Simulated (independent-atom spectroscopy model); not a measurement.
X-ray reflectivity of Zr / TaN / GaAs

Model calculation of the specular X-ray reflectivity by Parratt recursion with Névot-Croce roughness and Henke factors; no beam divergence or background; θ is the grazing angle of incidence, not 2θ. Photon energy 10000 eV; layers from the top.

```
layer  density (g/cm³)  thickness (nm)  roughness of its top (nm)
   Zr             6.31            5.17                       0.34
  TaN            14.14            54.9                        0.4
 GaAs             5.32       substrate                       0.94
```

(θ (°), log₁₀ R): (0.060, -0.01), (0.070, -0.01), (0.080, -0.01), (0.090, -0.01), (0.100, -0.02), (0.110, -0.02), (0.120, -0.02), (0.130, -0.02), (0.140, -0.02), (0.150, -0.03), (0.160, -0.03), (0.170, -0.03), (0.180, -0.03), (0.190, -0.04), (0.200, -0.04), (0.210, -0.04), (0.220, -0.05), (0.230, -0.05), (0.240, -0.06), (0.250, -0.07), (0.260, -0.07), (0.270, -0.08), (0.280, -0.10), (0.290, -0.11), (0.300, -0.13), (0.310, -0.15), (0.320, -0.18), (0.330, -0.22), (0.340, -0.27), (0.350, -0.35), (0.360, -0.46), (0.370, -0.61), (0.380, -0.80), (0.390, -1.02), (0.400, -1.24), (0.410, -1.47), (0.420, -1.70), (0.430, -1.93), (0.440, -2.23), (0.450, -2.53), (0.460, -2.71), (0.470, -2.84), (0.480, -2.94), (0.490, -3.01), (0.500, -2.89), (0.510, -2.62), (0.520, -2.47), (0.530, -2.47), (0.540, -2.51), (0.550, -2.42)

The reflectivity stays below one half from 0.35° on. Away from its ends the grid shows 2 minima deeper than 0.02 in log₁₀ R, and log₁₀ R is -2.4 at 0.55°.
